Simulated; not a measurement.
# Property card for two-dimensional Ta2CF2

Ta2CF2:
```yaml
crystal:
  lattice:
    - [3.19339, 0.00000, 0.00000]
    - [-1.59670, 2.76556, 0.00000]
    - [0.00000, 0.00000, 36.00000]
  atoms:
    - { symbol: F, position: [0.33333, 0.66667, 0.43197] }
    - { symbol: Ta, position: [0.66667, 0.33333, 0.47010] }
    - { symbol: C, position: [0.00000, 0.00000, 0.50000] }
    - { symbol: Ta, position: [0.33333, 0.66667, 0.52990] }
    - { symbol: F, position: [0.66667, 0.33333, 0.56803] }
```
Free-standing layer in the xy plane with vacuum along z and no interaction between images.

Method: plane-wave PAW r²SCAN+D4. Lattice and atoms are relaxed at this level; other levels are named.

**Structure**

```
Quantity                                    Result
-------------------------------------  -----------
In-plane lattice                       a = 3.193 Å
Distance between the outermost nuclei       4.90 Å
```

**Electronic structure**

```
Property                         Value
----------------------------  --------
Electronic character          metallic
Work function                  3.68 eV
Gap with spin–orbit coupling      none
```

**Charges**

```
Quantity                              Value
-------------  ----------------------------
Bader charges  F -0.80, Ta +1.83, C -2.07 e
```

Space group P-3m1 (M2XT2 MXene (fcc sites)-type). The layer was typed in or built on a layer type; whether it exists free-standing was not checked. The r²SCAN+D4 relaxation kept the symmetry of its start; its stability against distortions is not shown here. No spin polarisation was allowed. Spin–orbit coupling is left out wherever it is not named.

Potentials: the later of the program's two PAW sets.
